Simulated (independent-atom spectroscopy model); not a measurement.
X-ray fluorescence of RbLiMoO₄

Material: RbLiMoO₄, density 3.038 g/cm³ (from a DFT-relaxed cell). Calculated with the Sherman equation for a thick sample under monochromatic light: primary fluorescence only, ideal detector. Only a fixed set of main lines is modelled (Kα, Kβ; from Sc Lℓ, Lη, Lα, Lβ1-4,6,15, Lγ1-3; from Gd Mα and Mβ, which are rough), and Siegbahn partners within 80 eV are merged at their weighted mean. Lines under 1 keV or 0.3 % are left out.

Conditions: 22.163 keV photons, incidence 90°, take-off 30° from the surface.

| energy (keV) | assignment | relative intensity | depth (μm) |
| --- | --- | --- | --- |
| 13.375 | Rb Kα1,2 | 100.0 | 38 |
| 14.958 | Rb Kβ1,3 | 18.2 | 44 |
| 15.185 | Rb Kβ2 | 2.1 | 45 |
| 17.374 | Mo Kα2 | 45.3 | 29 |
| 17.479 | Mo Kα1 | 87.3 | 30 |
| 19.601 | Mo Kβ1,3 | 26.9 | 36 |
| 19.965 | Mo Kβ2 | 4.2 | 37 |

The depth is the 1/e sampling depth of each line in this geometry.

No peak is listed for Li, O: its lines are not excited, lie outside the range or fall under the cut.
